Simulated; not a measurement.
AlNi:
Space group Cmcm (No. 63); a = 2.6499 Å, b = 9.2798 Å, c = 3.9660 Å, α = β = γ = 90.00°

| atom | site | symmetry | x | y | z |
|---|---|---|---|---|---|
| Al | 4c | m2m | 0.0000 | 0.3455 | 0.2500 |
| Ni | 4c | m2m | 0.0000 | 0.0789 | 0.2500 |
(The calculation used a cell of 4 atoms; values per cell refer to that cell.)

Relaxed at zero pressure with plane-wave PAW PBEsol.

Problem. The volume is lowered by 3 % and shape and atoms relax at that volume. What pressure results, and how do the axes share the change?

Solution. 5.1 GPa; a -1.2 %, b -1.0 %, c -0.8 %; the energy rises by 6 meV/atom.

Problem. Give the new structure.

Solution. 
Space group Cmcm (No. 63); a = 2.6176 Å, b = 9.1902 Å, c = 3.9324 Å, α = 90.00°, β = 90.00°, γ = 90.00°

```json
[
 {"atom": "Al", "site": "4c", "symmetry": "m2m", "x": "0.0000", "y": "0.3447", "z": "0.2500"},
 {"atom": "Ni", "site": "4c", "symmetry": "m2m", "x": "0.0000", "y": "0.0789", "z": "0.2500"}
]
```

The phase is kept; no other phase was compared at this pressure.

The start of the workflow was typed in or built on a structure type; neither database checked (COD, Materials Project) lists it. It is not the phase usual at ambient conditions (space group No. 221). The cell was relaxed with PBEsol under the symmetry of its start; its stability against distortions is not shown here. The workflow began spin-polarised and lost its moments. Axis ratios of metals converge slowly with the k-mesh, so a and c are less sure than the volume.

Potentials: the earlier of the program's two PAW sets. The files were generated under PBE; for other functionals the program regenerates the frozen cores, and for LDA and PBEsol the local potential too.
